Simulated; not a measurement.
KNbSe2: settings compared

The input file (plane waves):

```yaml
crystal:
  lattice:
    - [3.486757, 0.0, 0.0]
    - [-1.743378, 3.019621, 0.0]
    - [0.0, 0.0, 17.073084]
  atoms:
    - { symbol: K, position: [0.0, 0.0, 0.0] }
    - { symbol: K, position: [0.0, 0.0, 0.5] }
    - { symbol: Se, position: [0.3333, 0.6667, 0.152] }
    - { symbol: Se, position: [0.6666, 0.3333, 0.652] }
    - { symbol: Se, position: [0.3333, 0.6667, 0.348] }
    - { symbol: Se, position: [0.6667, 0.3334, 0.848] }
    - { symbol: Nb, position: [0.0, 0.0, 0.25] }
    - { symbol: Nb, position: [0.0, 0.0, 0.75] }
  symmetry: { tolerance: 0.0003 }
kpoints:
  mp_grid: { grid: [6, 6, 1], shift: [0, 0, 0] }
magnetization:
  spin_polarized: false
scf:
  occupations: { method: gaussian, width: 0.0124 }
hamiltonian:
  pseudopotentials: { kind: paw }
  xc: r2scan
basis:
  ecutwfc: 500
output:
  forces: true
  stress: true
  eigenvalues: true
```

The command:

```bash
dft run input.yaml --threads 1 --pin off --max-ram 2560MiB --backend cpu --events-out ev --progress --plain --runs-dir out
```

Origin of the cell: a database entry, scaled a little.

Output of this run (shortened):

```
Warning: the atoms were moved onto the symmetric positions of the space group found under crystal.symmetry.tolerance 3.0e-4 (fractional; no operation is sought that the atoms, as they stand i […]
Pseudopotentials: kind: paw
Pseudopotential: K, paw, valence charge 9, recommended cutoff 500 eV (meta_gga), K.paw
Pseudopotential: Se, paw, valence charge 16, recommended cutoff 500 eV (meta_gga), Se.paw
Pseudopotential: Nb, paw, valence charge 13, recommended cutoff 500 eV (meta_gga), Nb.paw
Functional definition: r2SCAN
  exchange = r2scan_x(k0 = k0, k1 = k1, a1 = a1)
  correlation = r2scan_c
Crystal: 8 atoms, lattice volume = 179.757 Å³
Basis set: ecut = 500 eV, 4611 PW (Γ), exchange–correlation on 108×108×500 points (64 copies of the dense FFT grid, shifted against one another)
Bands: 65, of which v1, the nominal top of the filled ones, is band 54 counted from 1 (53 counted from 0)
[… 12 lines left out …]
Initial density: superposition of atomic densities (neutral atoms: chi_scale 0, normalization atom), corrected by the library's trained network
Functional: x = r2scan, c = r2scan; τ floored in thin density (d = 2e-4 eV/Å³)
SCF iter   1: F=—  HF=-34133.806941 eV  Δρ=9.48e-3  dr2=3.54e-1  dr2_τ=6.42e-2
SCF iter   2: F=—  HF=-34133.859850 eV  Δρ=3.79e-3  dr2=4.45e-2  dr2_τ=1.45e-2  defer=33
SCF iter   3: F=—  HF=-34133.860307 eV  Δρ=2.35e-3  dr2=7.59e-3  dr2_τ=2.81e-4  defer=19
SCF iter   4: F=—  HF=-34133.862822 eV  Δρ=3.55e-4  dr2=2.48e-4  dr2_τ=1.49e-5  defer=19
SCF iter   5: F=—  HF=-34133.862904 eV  Δρ=1.02e-4  dr2=3.16e-5  dr2_τ=1.74e-6  defer=19
SCF iter   6: F=—  HF=-34133.862846 eV  Δρ=3.81e-5  dr2=4.82e-6  dr2_τ=2.39e-7  defer=19
SCF iter   7: F=—  HF=-34133.862847 eV  Δρ=1.18e-5  dr2=2.75e-7  dr2_τ=2.45e-8  defer=19
SCF iter   8: F=-34133.862847 eV  HF=-34133.862847 eV  Δρ=2.99e-6  dr2=2.15e-8  dr2_τ=2.27e-9
SCF 1 converged in 8 iterations: F = -34133.862847 eV  dr2 = 2.15e-8
SCF converged after 8 iterations
Free energy (F): -34133.862847 eV
Harris-Foulkes:  -34133.862847 eV  (|F-HF|=9.36e-9)
Internal energy: -34133.862847 eV  (E = F + TS)
E sigma→0 (E₀):  -34133.862847 eV
Fermi energy:    11.647119 eV
--- Per-component energies (eV) ---
  E_band       = -1894.824677
  E_kinetic    = 1777.387090
  E_local      = -14291.590880  (includes V_loc(G=0)·N_el)
  E_nonlocal   = -2118.910494
  E_hartree    = 6688.880801
  E_xc         = -1005.616228
  E_vxc        = -1274.308493  (∫ρ·V_xc dr)
  E_paw        = -15455.359090  (= ΣΔE_a)
  E_vpaw       = 563.156029  (= ΣTr[D̂ρ^β])
  E_aug_tail   = -0.000820  (compensation charges beyond the density's cutoff)
  E_vtau       = 71.683280  (kinetic-family band-sum trace: ∫τ·v_τ [+ j·A + Jᵃ·Aᵃ] dr)
  E_ewald      = -9720.816913
  E_core_change = -7.836313  (= ΣΔE_core)
  E_smearing   = -0.000000  (= −TS)
  Σ components = -34133.862847   (vs F -34133.862847, Δ=0.00e0)
--- Forces (eV/Å), atoms counted from 1 ---
  atom   1  K      0.000000    -0.000000     0.000000
  atom   2  K     -0.000000    -0.000000     0.000000
  atom   3  Se     0.000000     0.000000    -0.099031
  atom   4  Se    -0.000000    -0.000000    -0.099031
  atom   5  Se     0.000000     0.000000     0.099031
  atom   6  Se    -0.000000    -0.000000     0.099031
  atom   7  Nb    -0.000000     0.000000     0.000000
  atom   8  Nb     0.000000     0.000000     0.000000
  max |Σ_I F_I| component: 2.78e-17 eV/Å
--- Stress (GPa, compression-positive) ---
        4.653801       0.000000       0.000000
        0.000000       4.653801       0.000000
        0.000000       0.000000      -4.230652
  P = ⅓ Tr σ = 1.6923 GPa (16.923 kbar)
```

The same input was run again with these changes:

1. `basis.ecutwfc` 500 → "200 eV"
2. `accuracy` default → low
3. `scf.occupations.method` gaussian → methfessel_paxton; `scf.occupations.width` 0.0124 → 0.1
4. `ecutwfc` default → 400; `scf.max_iter` default → 50

| run | end | SCF iterations | P (GPa) | max force component (eV/Å) | gap on mesh (eV) | moment (μB) | ΔE(σ→0) (meV/atom) |
| --- | --- | --- | --- | --- | --- | --- | --- |
| base | converged | 8 | 1.69 | 0.099 | 0.85 | – | 0 |
| 1 | converged | 8 | 1.93 | 0.120 | 0.87 | – | 2428.65 |
| 2 | converged | 8 | 1.69 | 0.099 | 0.85 | – | 0.00 |
| 3 | converged | 8 | 1.69 | 0.099 | 0.85 | – | 0.00 |
| 4 | input refused | 0 | – | – | – | – | – |

Energies are compared only where functional, datasets, charge and starting cell are the same.

Not properties of the system: run 1 (too coarse or loose: `basis.ecutwfc` = "200 eV").

Run 1: the cutoff lies below the datasets' advice.

Time of the base run: 22 s on 1 thread of Arm Neoverse N1, with other jobs on the host, peak memory 0.83 GiB, from the program's own first density.
